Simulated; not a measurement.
# Formation energy of MoSi2-type ThPb₂

Method: PBE, scalar-relativistic; no spin polarisation; PAW, 420 eV, Γ-centred 12×12×12 mesh, 0.05 eV Gaussian smearing. The datasets are the program's generated set soft_2.

The start was a prototype's sites filled with these elements, not a measured cell.

The structure is tetragonal, space group I4/mmm (No. 139). The conventional cell has a = 4.060 Å, b = 4.060 Å, c = 11.005 Å, α = 90.00°, β = 90.00°, γ = 90.00°. Around Th (site symmetry 4/mmm) lie 10 Pb at 3.48 to 3.53 Å. Around Pb (site symmetry 4mm) lie 4 Pb at 3.27 Å and 5 Th at 3.48 to 3.53 Å. (Neighbours are counted to 15 % beyond the shortest distance.)

The elements were computed in their standard states with the same datasets, cutoff and functional (metals past bismuth relaxed, though not below 94.5 % of their measured volumes, the rest of the way estimated from pressure and bulk modulus). Total energies depend on the potentials used, so only differences within one code and one set of settings carry meaning.

Energy of the relaxed cell (3 atoms, smearing extrapolated to zero): -37046.741 eV. Elements, in eV/atom: Th -13233.677, Pb -11906.418.

**Question.** What is the formation energy?

**Answer.** [-37046.741 − (1 × -13233.677 + 2 × -11906.418)] / 3 = -0.08 eV/atom, or -7 kJ per mole of atoms.

The value is for 0 K, without zero-point energy. A negative value shows stability against the elements alone, not against other compounds or structures.

Spin–orbit coupling, which matters for such heavy elements, is left out.

Wall-clock times with 3 atoms in the input, where recorded: PBE fixed-volume relaxation (7 runs), 41 to 66 s each; PBE single point, 76 s. They ran on 2 threads (processor not recorded). The times give a sense of scale, and aren't a controlled comparison. The program was a development build.
